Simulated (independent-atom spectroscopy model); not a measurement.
X-ray reflectivity of GaP / SiO₂ / InP

Model calculation of the specular X-ray reflectivity by Parratt recursion with Névot-Croce roughness and Henke factors; no beam divergence or background; θ is the grazing angle of incidence, not 2θ. Photon energy 10000 eV; layers from the top.

```
layer  density (g/cm³)  thickness (nm)  roughness of its top (nm)
  GaP             3.71             3.7                        0.9
 SiO₂             2.02            1.91                       0.23
  InP             4.81       substrate                        0.5
```

```
θ (°)  log₁₀ R
  0.1    -0.01
 0.15    -0.02
  0.2    -0.06
 0.25    -0.72
  0.3    -2.16
 0.35    -3.24
  0.4    -2.67
 0.45    -2.49
  0.5    -2.47
 0.55    -2.54
  0.6    -2.65
 0.65    -2.81
  0.7    -3.00
 0.75    -3.23
  0.8    -3.50
 0.85    -3.81
  0.9    -4.12
 0.95    -4.35
    1    -4.44
 1.05    -4.44
  1.1    -4.42
 1.15    -4.44
  1.2    -4.49
 1.25    -4.58
  1.3    -4.70
 1.35    -4.84
  1.4    -5.02
 1.45    -5.22
  1.5    -5.44
 1.55    -5.68
  1.6    -5.94
 1.65    -6.21
  1.7    -6.50
 1.75    -6.79
  1.8    -7.05
 1.85    -7.19
  1.9    -7.16
 1.95    -7.04
    2    -6.91
 2.05    -6.80
```

The reflectivity stays below one half from 0.25° on. Away from its ends the grid shows 3 minima deeper than 0.02 in log₁₀ R, and log₁₀ R is -6.8 at 2.05°.
